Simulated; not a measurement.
Is this VCrC structure a true minimum?

It was relaxed at this level from a Materials Project cell.

All numbers below come from DFT PBE, scalar-relativistic, plane waves, PAW. Settings: cutoff 420 eV, Γ-centred mesh 8×8×8 on the computed 12-atom cell, Gaussian smearing of 0.10 eV; no spin polarisation.

The cell below (12 atoms, space group P2_12_12 (No. 18)) is relaxed within its symmetry.

```yaml
crystal:
  lattice:
    - [4.42508, 0.00000, 0.00000]
    - [0.00000, 4.93801, 0.00000]
    - [0.00000, 0.00000, 5.66290]
  atoms:
    - { symbol: V, position: [0.26675, 0.82381, 0.63948] }
    - { symbol: V, position: [0.23325, 0.32381, 0.36052] }
    - { symbol: V, position: [0.76675, 0.67619, 0.36052] }
    - { symbol: V, position: [0.73325, 0.17619, 0.63948] }
    - { symbol: Cr, position: [0.74721, 0.67295, 0.86915] }
    - { symbol: Cr, position: [0.75279, 0.17295, 0.13085] }
    - { symbol: Cr, position: [0.24721, 0.82705, 0.13085] }
    - { symbol: Cr, position: [0.25279, 0.32705, 0.86915] }
    - { symbol: C, position: [0.00000, 0.00000, 0.88279] }
    - { symbol: C, position: [0.50000, 0.50000, 0.11721] }
    - { symbol: C, position: [0.00000, 0.50000, 0.62817] }
    - { symbol: C, position: [0.50000, 0.00000, 0.37183] }
```

For the test it was strained at random (σ = 1.5 % a component), the atoms were moved at random (σ = 0.10 Å), and all was relaxed again on a coarse 6×4×4 mesh (in the run’s order of axes) with 0.20 eV smearing, with no symmetry imposed.

Trial moments died out on the coarse mesh, so the last step has no spin; another magnetic start might hold.

**Question.** What happens?

**Answer.** It returns, within 1 meV/atom of the unmoved cell on that mesh and with the same symmetry when read at 0.1 Å. No instability shows in this cell; modes of other wave vectors, which need another repeat, aren't tested.

Wall-clock times with 12 atoms in the input, where recorded: PBE single point (2 runs), 20 s to 2 min each; PBE cell relaxation (2 runs), 3.8 to 7.4 min each. They ran on 4 threads of Intel Xeon at 2.5 GHz (Skylake/Cascade Lake). Launch command: `dft run input.yaml --threads 4 --pin off --max-ram 8192MiB --backend cpu --events-out ev --progress --plain --runs-dir out`. The times give a sense of scale, and aren't a controlled comparison. The hosts were shared, and the program was a development build.
